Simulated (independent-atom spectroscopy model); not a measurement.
# X-ray reflectivity of Co / GaAs / Nb₂O₅ / MgO

Model calculation of the specular X-ray reflectivity by Parratt recursion with Névot-Croce roughness and Henke factors; no beam divergence or background; θ is the grazing angle of incidence, not 2θ. Photon energy 6930.3 eV; layers from the top.

```tsv
layer	density (g/cm³)	thickness (nm)	roughness of its top (nm)
Co	8.39	1.86	0.62
GaAs	4.82	4.64	0.35
Nb₂O₅	4.08	11.9	0.47
MgO	3.58	substrate	0.58
```

(θ (°), log₁₀ R): (0.100, -0.01), (0.150, -0.01), (0.200, -0.02), (0.250, -0.03), (0.300, -0.06), (0.350, -0.40), (0.400, -0.77), (0.450, -1.06), (0.500, -1.24), (0.550, -1.41), (0.600, -1.61), (0.650, -1.80), (0.700, -1.93), (0.750, -2.02), (0.800, -2.12), (0.850, -2.24), (0.900, -2.34), (0.950, -2.41), (1.000, -2.46), (1.050, -2.53), (1.100, -2.62), (1.150, -2.71), (1.200, -2.81), (1.250, -2.88), (1.300, -2.96), (1.350, -3.06), (1.400, -3.18), (1.450, -3.30), (1.500, -3.40), (1.550, -3.48), (1.600, -3.57), (1.650, -3.67), (1.700, -3.79), (1.750, -3.89), (1.800, -3.97), (1.850, -4.04), (1.900, -4.13), (1.950, -4.24), (2.000, -4.36), (2.050, -4.48), (2.100, -4.59), (2.150, -4.70), (2.200, -4.83), (2.250, -5.00), (2.300, -5.19), (2.350, -5.38), (2.400, -5.55), (2.450, -5.71), (2.500, -5.88), (2.550, -6.08)

The reflectivity stays below one half from 0.35° on. Away from its ends the grid shows no minima deeper than 0.02 in log₁₀ R, and log₁₀ R is -6.1 at 2.55°.
